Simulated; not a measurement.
Here is the system:

CdO:
```
CELL_PARAMETERS angstrom
      3.35571     0.00000     0.00000
      0.00000     3.35571     0.00000
      0.00000     0.00000     5.91458
ATOMIC_POSITIONS crystal
  Cd 0.00000 0.50000 0.00000
  Cd 0.50000 0.00000 0.50000
  O  0.00000 0.00000 0.25000
  O  0.00000 0.00000 0.75000
```

This is the PBE-relaxed structure.

All from plane-wave PAW PBE, unless another level is named. Estimate the electronic character.

metallic (no gap).

Next, the formation energy from the elements (no fitted shifts)?

-0.81 eV/atom.

What about the density of states at the Fermi level?

0.10 states/eV per atom (mean over ±0.08 eV).

Space group P4_2/mmc. A made-up cell: these elements were put on the sites of a structure type; neither database checked (COD, Materials Project) lists it. It is not the phase usual at ambient conditions (space group No. 225). The cell was relaxed with PBE under the symmetry of its start; its stability against distortions is not shown here. The references are the lowest solids computed at this level, not always the standard phases (solids in place of the gases). Scalar-relativistic: spin–orbit coupling is off unless named, which matters more the heavier the elements.

Potentials: the later of the program's two PAW sets.
